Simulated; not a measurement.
Ti2CFH:
```
CELL_PARAMETERS angstrom
      3.02372     0.00000     0.00000
     -1.51186     2.61862     0.00000
      0.00000     0.00000    35.00000
ATOMIC_POSITIONS crystal
  H  0.00000 0.00000 0.43582
  Ti 0.33333 0.66667 0.46341
  C  0.66667 0.33333 0.49676
  Ti 0.00000 0.00000 0.52897
  F  0.33333 0.66667 0.56418
```
Free-standing layer in the xy plane with vacuum along z and no interaction between images.

Relaxed with r²SCAN+D4.

Question: All from DFT-r²SCAN+D4 with PAW potentials, unless another level is named. Give the electronic character.

Answer: metallic.

Question: What about the work function?

Answer: 4.41 from the upper, 4.07 eV from the lower vacuum level.

Space group P3m1 (Janus MXene-type). The layer was typed in or built on a layer type; whether it exists free-standing was not checked. Symmetry was held in the r²SCAN+D4 relaxation; its stability against distortions is not shown here. No spin polarisation was allowed. Without spin polarisation and U, an open-shell compound can come out a false metal.

Potentials: the later of the program's two PAW sets.
